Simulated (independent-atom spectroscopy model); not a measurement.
**Angle-resolved photoemission from 4.7 nm NiO on SiC**

Calculated: angle-resolved photoelectron peak ratio of a uniform film on a substrate, with effective attenuation lengths from TPP-2M inelastic mean free paths (nominal band gaps) corrected for elastic scattering by the single-scattering albedo, Dirac-Hartree-Slater cross sections, magic-angle geometry in the dipole approximation. Angles are from the surface normal. Film NiO (6.23 g/cm³) on SiC (3.21 g/cm³), photon energy 1253.6 eV, peaks Ni 2p3/2 (film) and C 1s (substrate).

Attenuation lengths: 0.730 nm for the film peak in the film, 1.50 nm for the substrate peak in the film and 1.93 nm in the substrate.

The ratio is R = R∞·[1 − exp(−d/(L_f cos θ))]/exp(−d/(L_s cos θ)), with L_f and L_s the first two lengths and R∞ = 5.394 the ratio of the bulk signals, which holds the third.

```tsv
emission angle (°)	film/substrate ratio
0	124
10	130
20	151
30	201
```
